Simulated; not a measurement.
The relaxed structure here is a generated cell of WC: the first start was made by placing the elements on the sites of a structure type, and the end was not matched to a known phase here, so it may be hypothetical. Known forms of WC include space group No. 187.

The end point of a relaxation of WC. Space group P2₁3 (No. 198), AFLOW prototype AB_cP8_198_a_a (B20, as in FeSi). Calculation: r2SCAN (plane waves to 500 eV, PAW, scalar-relativistic).

```cif
data_C4W4
_chemical_formula_sum 'W4 C4'
_space_group_name_H-M_alt 'P 1'
_space_group_IT_number 1
_cell_length_a 4.38434
_cell_length_b 4.38434
_cell_length_c 4.38434
_cell_angle_alpha 90.000
_cell_angle_beta 90.000
_cell_angle_gamma 90.000
loop_
_space_group_symop_operation_xyz
  'x, y, z'
loop_
_atom_site_label
_atom_site_type_symbol
_atom_site_fract_x
_atom_site_fract_y
_atom_site_fract_z
_atom_site_occupancy
W1 W 0.13959 0.13959 0.13959 1
W2 W 0.63959 0.36041 0.86041 1
W3 W 0.86041 0.63959 0.36041 1
W4 W 0.36041 0.86041 0.63959 1
C1 C 0.84848 0.84848 0.84848 1
C2 C 0.34848 0.65152 0.15152 1
C3 C 0.15152 0.34848 0.65152 1
C4 C 0.65152 0.15152 0.34848 1
```

| Quantity | Result |
|---|---|
| Volume per atom | 10.53 Å³ |
| Band gap | zero (metallic) |
| Density of states at the Fermi level | about 0.45 states/eV/atom (0.05 eV Fermi–Dirac broadening, 11×11×11 k-mesh) |
| Shortest distances | C–W 2.21 Å; W–W 2.69 Å; C–C 2.70 Å |
| k-mesh | 11×11×11 |

Band energies at high-symmetry points (eV from the Fermi level; labels of this space group; no spin-orbit coupling), from −5 eV up to 1.6 eV:

| point | energies |
|---|---|
| Γ | -4.23 -4.23 -4.02 -4.02 -4.02 -2.11 -2.11 -2.11 1.41 1.41 1.41 |
| X | -4.73 -4.73 -3.94 -3.94 -3.22 -3.22 -2.76 -2.76 -1.08 -1.08 1.07 1.07 |
| M | -2.95 -2.95 -2.80 -2.80 -1.92 -1.92 -0.81 -0.81 -0.80 -0.80 0.81 0.81 |
| R | -4.93 -4.93 -4.93 -4.93 -4.65 -4.65 -4.65 -4.65 -0.11 -0.11 -0.11 -0.11 0.51 0.51 0.51 0.51 |
| X1 | -4.73 -4.73 -3.94 -3.94 -3.22 -3.22 -2.76 -2.76 -1.08 -1.08 1.07 1.07 |

No spin polarisation in the result.

The run could not lose the symmetry of its start; a randomly shaken copy of 8 atoms returns to this structure.
